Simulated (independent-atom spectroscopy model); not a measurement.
Calculated: angle-resolved photoelectron peak ratio of a uniform film on a substrate, with effective attenuation lengths from TPP-2M inelastic mean free paths (nominal band gaps) corrected for elastic scattering by the single-scattering albedo, Dirac-Hartree-Slater cross sections, magic-angle geometry in the dipole approximation. Angles are from the surface normal. Film NiO (6.55 g/cm³) on Al₂O₃ (3.95 g/cm³), photon energy 1486.7 eV, peaks Ni 2p3/2 (film) and Al 2s (substrate).

Attenuation lengths: 1.02 nm for the film peak in the film, 1.97 nm for the substrate peak in the film and 2.81 nm in the substrate.

Question: The model is R = R∞·[1 − exp(−d/(L_f cos θ))]/exp(−d/(L_s cos θ)), with L_f and L_s the lengths of the film and substrate peaks in the film, and R∞ = 7.714 the ratio of the two bulk signals. How thick is the film?

```csv
emission angle (°),film/substrate ratio
0,3.22
10,3.27
20,3.43
30,3.73
40,4.23
45,4.60
50,5.08
55,5.72
```

Answer: d = 0.42 nm. At normal emission 1 − exp(−d/L_f) = 0.337 and exp(−d/L_s) = 0.808, which gives R ≈ 3.22.
